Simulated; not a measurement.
SnS$_{2}$:
```yaml
crystal:
  lattice:
    - [3.67377, 0.00000, 0.00000]
    - [-1.83688, 3.18157, 0.00000]
    - [0.00000, 0.00000, 6.27465]
  atoms:
    - { symbol: Sn, position: [0.00000, 0.00000, 0.00000] }
    - { symbol: S, position: [0.33333, 0.66667, 0.23301] }
    - { symbol: S, position: [0.66667, 0.33333, 0.76699] }
```

Relaxed with r²SCAN. Special points in fractions of this cell's reciprocal vectors: Γ (0.000, 0.000, 0.000); M (0.500, 0.000, 0.000); K (0.333, 0.333, 0.000); A (0.000, 0.000, 0.500); L (0.500, 0.000, 0.500); H (0.333, 0.333, 0.500).

### Question
List the band energies nearest the valence-band maximum at these points for the unnamed program at the r²SCAN level (PAW).

### Answer
In eV from the valence-band maximum; about four levels below and three above (degenerate sets whole), none deeper than 8.9 eV; points with the same levels are listed once.

| k | below | above |
|---|---|---|
| Γ | -0.54 -0.54 -0.19 -0.19 -0.11 | 2.52 4.30 5.92 5.92 |
| M | -2.41 -2.32 -0.62 -0.21 | 2.04 5.17 6.75 |
| K | -3.51 -3.51 -3.14 -0.94 -0.94 | 2.77 7.50 7.50 |
| A | -0.58 -0.58 -0.13 -0.13 | 3.38 4.34 5.79 5.79 |
| L | -2.34 -1.76 -0.50 -0.37 | 1.92 5.35 6.34 |
| H | -3.78 -3.78 -3.32 -0.35 -0.35 | 3.39 6.25 6.25 |

Space group P-3m1 (CdI2 type). The cell was relaxed with r²SCAN under the symmetry of its start. A crystal of weakly bound layers computed without a dispersion correction: the cell and the soft elastic constants depend strongly on that. Spin–orbit coupling is left out wherever it is not named.

Potentials: the earlier of the program's two PAW sets.
